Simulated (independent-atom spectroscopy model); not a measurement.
## La₃Si₇Ni₃: electron backscattering and penetration

Material: La₃Si₇Ni₃, density 5.755 g/cm³ (from a DFT-relaxed cell). Monte Carlo simulation with 6000 electron tracks, free-atom Dirac elastic cross sections and the Joy-Luo stopping power; no straggling, secondaries or channelling.

Beam tilt 30° from the normal.

```csv
beam (keV),backscatter coefficient,mean exit energy / beam energy,depth holding 99 % of tracks (nm),median deposition depth (nm),radius holding 90 % of exits (nm)
2,0.36,0.70,45,13,23
7,0.38,0.71,290,83,160
15,0.38,0.72,990,290,560
```

Run: 0.84 s of CPU time on 1 thread of Intel(R) Xeon(R) Processor @ 2.60GHz (shared host), peak memory 0.87 GiB.
